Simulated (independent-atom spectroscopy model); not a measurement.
# Microprobe k-ratios of Ba₄CaTi₅O₁₅

Material: Ba₄CaTi₅O₁₅, density 5.512 g/cm³ (from a DFT-relaxed cell). k-ratios are calculated against notional pure-element standards by Monte Carlo with 8000 tracks; absorption is included, secondary fluorescence is not, and H to Be give no line. Absorption of lines under 1 keV comes from tables that are poor there, so their k-ratios are uncertain by tens of per cent; lines near an edge of the matrix are ill-defined too.

Input settings:

```yaml
task: "epma"
elements: ["Ba", "Ca", "Ti", "O"]
counts: [4, 1, 5, 15]
density: 5.512   # g/cm^3
beam_energy: 25.0   # keV
take_off_angle: 40   # deg
```

Beam 25 keV at normal incidence, take-off angle 40°.

```tsv
line	mass share (%)	k-ratio	k / mass fraction	escaping fraction	mean depth (nm)
Ba Lα	51.4	0.471	0.92	0.87	700
Ca Kα	3.7	0.0370	0.99	0.82	720
Ti Kα	22.4	0.213	0.95	0.87	700
O Kα	22.5	0.0563	0.25	0.08	820
```

Run: 1.1 s of CPU time on 1 thread of Intel(R) Xeon(R) Processor @ 2.60GHz (shared host), peak memory 0.87 GiB. The time includes the standards where they had not yet been cached.
